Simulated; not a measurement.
# Polymorphs of Be2Au

Theory: DFT PBE, scalar-relativistic, plane waves, PAW. Settings: cutoff 420 eV, Γ-centred meshes spaced at most about 0.3 Å⁻¹, and about 0.25 Å⁻¹ or finer for metals (2π included), Gaussian smearing. No spin polarisation.

Formation energies are uncorrected and refer to the elements' standard structures at the same level.

All energies are static (0 K, no zero-point motion). Only the structures computed here compete, so a lower one can exist. Spin–orbit coupling, which can matter for Au, is left out.

Invented guesses were relaxed alike, and ends that match in structure were merged. ΔE counts from the first row. Coordination counts all near atoms (those within 1.25 times the shortest distance at each site; a plus sign parts nearer from farther groups). The ends were matched against large subsets of the Crystallography Open Database and the Materials Project, so a missing match doesn't prove that a structure is unreported.

```tsv
#	reached from	type and space group	atoms	Å³/atom	coordination	ΔE (meV/atom)	gap on mesh (eV)	in databases
1	ThCu2 type (P6/mmm)	P6/mmm (No. 191)	3	11.6	Be 3+8, Au 14	0	0.00	no match
2	EuF2 type (Fm-3m)	fluorite, Fm-3m (No. 225)	3	13.7	Be 4+6, Au 8	36	0.00	no match
3	ThSi2 type (I4_1/amd)	I4_1/amd (No. 141)	6	12.6	Be 7, Au 8+4	153	0.00	no match
```

The lowest: Space group P6/mmm (No. 191), hexagonal, a = 3.871 Å, c = 2.676 Å. Around Be lie 3 Be at 2.24 Å, 6 Au at 2.60 Å and 2 Be at 2.68 Å; Au is surrounded by 12 Be at 2.60 Å and 2 Au at 2.68 Å. Its energy over the elements is +0.07 eV/atom. A positive value: parting into the elements would lower its energy. An observed structure of this formula, if there is one, may be missing.

Space group P6/mmm (No. 191). a = 3.871 Å, b = 3.871 Å, c = 2.676 Å, α = 90.00°, β = 90.00°, γ = 120.00°
```csv
atom,site,symmetry,x,y,z
Be,2d,-6m2,0.3333,0.6667,0.5000
Au,1a,6/mmm,0.0000,0.0000,0.0000
```

The second: Space group Fm-3m (No. 225), cubic, a = 5.478 Å. Be has 4 Au at 2.37 Å and 6 Be at 2.74 Å; Au is surrounded by 8 Be at 2.37 Å. Counting all near atoms, the first has Be 3+8, Au 14 and the second has Be 4+6, Au 8. Cells relaxed within their symmetry can be saddle points.

```
Be Au
1.0
     0.00000    2.73884    2.73884
     2.73884    0.00000    2.73884
     2.73884    2.73884    0.00000
Be Au
2 1
Direct
  0.25000 0.25000 0.25000
  0.75000 0.75000 0.75000
  0.00000 0.00000 0.00000
```

Some types were kept out of the candidates beforehand, so the set may lack a known form.
